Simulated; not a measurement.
The relaxed structure here is a generated cell of Mg: the first start was made by placing the elements on the sites of a structure type, and the end was not matched to a known phase here, so it may be hypothetical. Known forms of Mg include space group No. 194.

The end point of a relaxation of Mg. All values below come from PBEsol (plane waves to 420 eV, PAW, scalar-relativistic).

```xyz
1
Lattice="0.0000 2.2467 2.2467 2.2467 0.0000 2.2467 2.2467 2.2467 0.0000" Properties=species:S:1:pos:R:3 pbc="T T T"
Mg     0.0000     0.0000     0.0000
```

**Question.** Find the space group and the Wyckoff positions (tolerance 0.01 Å).

**Answer.** Space group Fm-3m (No. 225); a = 4.493 Å, b = 4.493 Å, c = 4.493 Å, α = 90.00°, β = 90.00°, γ = 90.00°

```tsv
atom	site	symmetry	x	y	z
Mg	4a	m-3m	0.0000	0.0000	0.0000
```

This is the fcc (Cu type).

**Question.** Give the shortest distances between elements (the closest pairs, up to four, under 3.6 Å).

**Answer.** Mg–Mg 3.18 Å.

```yaml
volume_per_atom: 22.68 Å³
density: 1.78 g/cm³
band_gap: zero (metallic)
Density of states at the Fermi level: about 0.43 states/eV/atom (0.05 eV Fermi–Dirac broadening, 18×18×18 k-mesh)
```

No spin polarisation in the result.

The run could not lose the symmetry of its start, so the end can be a saddle point.

It was reached from a disturbed copy of a Fd-3m (No. 227) cell (diamond type), against which it lies -0.82 eV/atom.
